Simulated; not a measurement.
# YHg$_{2}$: course of a relaxation

Computed with DFT PBEsol, scalar-relativistic, plane waves, PAW. Run with 420 eV cutoff, 12×12×12 k-mesh, Gaussian smearing of 0.10 eV, no spin polarisation.

What was changed: relaxed at 12 GPa.

Spin–orbit coupling is left out, which can shift energies with elements as heavy as these.

Other phases may be more stable at this pressure.

Command:

```bash
dft run input.yaml --threads 1 --pin off --max-ram 2560MiB --backend cpu --events-out ev --progress --plain --runs-dir out
```

Input:

```yaml
crystal:
  lattice:
    - [4.6756714096, 0.0, 0.0]
    - [-2.3378357048, 4.0492502205, 0.0]
    - [0.0, 0.0, 3.1977549051]
  atoms:
    - { symbol: "Y", position: [0.0, 0.0, 0.0] }
    - { symbol: Hg, position: [0.3333333333, 0.6666666667, 0.5] }
    - { symbol: Hg, position: [0.6666666667, 0.3333333333, 0.5] }
basis:
  ecutwfc: 420
kpoints:
  mp_grid: { grid: [12, 12, 12] }
hamiltonian:
  xc: pbesol
scf:
  occupations: { method: gaussian, width: 0.1 }
output:
  forces: true
  stress: true
  eigenvalues: true
relax:
  adjacent_minimum: "off"
  f_tol: 0.008
  max_steps: 50
  cell: { stress_tol: 0.08, p_target: 12.0 }
```

F is the free energy. Steps run on the plane waves of an earlier cell, but the last one, and at times one on the way, on a freshly chosen basis, so a repeated geometry can differ a little in energy. The relaxation lowers the enthalpy F + PV at the target pressure, so F itself can rise.

Steps:

```tsv
step	F − F(1) (eV)	largest force component (eV/Å)	V (Å³/atom)	P (GPa)
1	0.0000	0.000	20.181	13.72
2	-0.1058	0.000	20.638	9.33
3	-0.0320	0.000	20.255	12.00
4	-0.0362	0.000	20.273	12.00
5	-0.0363	0.000	20.273	12.00
```

Relaxed structure:

```xyz
3
Lattice="4.7307 0.0000 0.0000 -2.3654 4.0969 0.0000 0.0000 0.0000 3.1380" Properties=species:S:1:pos:R:3 pbc="T T T"
Y     0.0000    0.0000    0.0000
Hg    0.0000    2.7313    1.5690
Hg    2.3654    1.3656    1.5690
```

The structure is hexagonal, space group P6/mmm (No. 191). Conventional cell: a = 4.731 Å, b = 4.731 Å, c = 3.138 Å, α = 90.00°, β = 90.00°, γ = 120.00°. Y (site symmetry 6/mmm) has 2 Y at 3.14 Å and 12 Hg at 3.15 Å as nearest neighbours. Around Hg (site symmetry -6m2) lie 5 Hg at 2.73 to 3.14 Å and 6 Y at 3.15 Å.

The run converged. It took 61 s on 1 thread of Arm Neoverse V1, with other jobs on the host, peak memory 0.47 GiB.